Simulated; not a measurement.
K3Sb:
```
K3Sb
1.0
    0.00000     4.27801     4.27801
    4.27801     0.00000     4.27801
    4.27801     4.27801     0.00000
K Sb
3 1
Direct
  0.50000   0.50000   0.50000
  0.75000   0.75000   0.75000
  0.25000   0.25000   0.25000
  0.00000   0.00000   0.00000
```

Relaxed with PBE. Special points in fractions of this cell's reciprocal vectors: Γ (0.000, 0.000, 0.000); X (0.500, 0.000, 0.500); U (0.625, 0.250, 0.625); K (0.375, 0.375, 0.750); L (0.500, 0.500, 0.500); W (0.500, 0.250, 0.750).

Problem. List the band energies nearest the valence-band maximum at these points for plane-wave PAW PBE.

Solution. In eV from the valence-band maximum; about four levels below and three above (degenerate sets whole), none deeper than 8.9 eV; points with the same levels are listed once.

```tsv
k	below	above
Γ	-7.20 0.00 0.00 0.00	0.67 2.90 2.90
X	-7.00 -1.05 -0.08 -0.08	1.50 2.13 4.35
U	-7.00 -0.85 -0.57 -0.09	1.89 2.79 4.09
L	-7.03 -1.22 -0.10 -0.10	2.38 3.43 3.43
W	-7.00 -0.66 -0.66 -0.29	1.97 3.33 3.33
```

Space group Fm-3m. The workflow started from a Materials Project entry (that database holds measured and hypothetical structures alike); the Crystallography Open Database files this formula in space group No. 225, but the cells were not matched. Whether it is the stable phase at ambient conditions was not checked. Symmetry was held in the PBE relaxation; its stability against distortions is not shown here. Spin–orbit coupling is left out wherever it is not named.

Potentials: the later of the program's two PAW sets.
